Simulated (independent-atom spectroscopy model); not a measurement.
## X-ray reflectivity of CaF₂ / AlN / SrTiO₃

Simulated: specular X-ray reflectivity by Parratt recursion with Névot-Croce roughness and Henke factors; no beam divergence or background; θ is the grazing angle of incidence, not 2θ. Photon energy 8047.8 eV; layers from the top.

| layer | density (g/cm³) | thickness (nm) | roughness of its top (nm) |
| --- | --- | --- | --- |
| CaF₂ | 2.72 | 16.2 | 0.66 |
| AlN | 3.19 | 11.6 | 0.3 |
| SrTiO₃ | 5.12 | substrate | 0.74 |

| θ (°) | log₁₀ R |
| --- | --- |
| 0.09 | -0.01 |
| 0.13 | -0.02 |
| 0.17 | -0.03 |
| 0.21 | -0.05 |
| 0.25 | -0.15 |
| 0.29 | -0.26 |
| 0.33 | -1.35 |
| 0.37 | -1.51 |
| 0.41 | -1.49 |
| 0.45 | -2.47 |
| 0.49 | -2.59 |
| 0.53 | -2.13 |
| 0.57 | -2.46 |
| 0.61 | -3.42 |
| 0.65 | -2.90 |
| 0.69 | -2.86 |
| 0.73 | -3.57 |
| 0.77 | -3.77 |
| 0.81 | -3.12 |
| 0.85 | -3.18 |
| 0.89 | -3.82 |
| 0.93 | -4.36 |
| 0.97 | -3.79 |
| 1.01 | -3.94 |
| 1.05 | -4.64 |
| 1.09 | -4.14 |
| 1.13 | -3.90 |
| 1.17 | -4.15 |
| 1.21 | -5.22 |
| 1.25 | -4.87 |
| 1.29 | -4.46 |
| 1.33 | -4.65 |
| 1.37 | -5.08 |
| 1.41 | -4.87 |
| 1.45 | -4.81 |
| 1.49 | -5.28 |
| 1.53 | -6.51 |
| 1.57 | -5.20 |
| 1.61 | -5.01 |
| 1.65 | -5.24 |
| 1.69 | -5.79 |
| 1.73 | -5.91 |
| 1.77 | -5.94 |
| 1.81 | -6.56 |
| 1.85 | -6.13 |
| 1.89 | -5.67 |
| 1.93 | -5.65 |
| 1.97 | -6.00 |
| 2.01 | -7.03 |
| 2.05 | -7.14 |
| 2.09 | -6.65 |
| 2.13 | -6.58 |
| 2.17 | -6.43 |
| 2.21 | -6.35 |
| 2.25 | -6.52 |
| 2.29 | -7.12 |
| 2.33 | -7.73 |
| 2.37 | -6.97 |
| 2.41 | -6.78 |
| 2.45 | -6.84 |

The reflectivity stays below one half from 0.33° on. Away from its ends the grid shows 12 minima deeper than 0.02 in log₁₀ R, and log₁₀ R is -6.8 at 2.45°. Above the critical angle this step would barely resolve the fastest fringes.
